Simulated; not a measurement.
According to the unnamed program at the PBE level (PAW), BPO4 in the tetragonal phase (I-4; B on 2d, P on 2a, O on 8g) relaxes to a = 4.436 Å, c = 6.708 Å. B has 4 nearest neighbours from 1.47 Å (tetrahedral); P has 4 nearest neighbours from 1.55 Å (tetrahedral); O has 2 nearest neighbours from 1.47 Å (bent). Its formation energy from the elements is -2.27 eV/atom, with no fitted shifts.

The Kohn–Sham gap is 7.26 eV (indirect). The valence maximum lies at M and the conduction minimum at Γ.

The first step of the workflow began from a Materials Project structure, measured or hypothetical; the Crystallography Open Database files this formula in space group No. 82, but the cells were not matched. Whether it is the stable phase at ambient conditions was not checked. The cell was relaxed with PBE under the symmetry of its start; whether a distortion lowers the energy is not shown. The references are the lowest solids computed at this level, not always the standard phases (solids in place of the gases).

Potentials: the later of the program's two PAW sets.
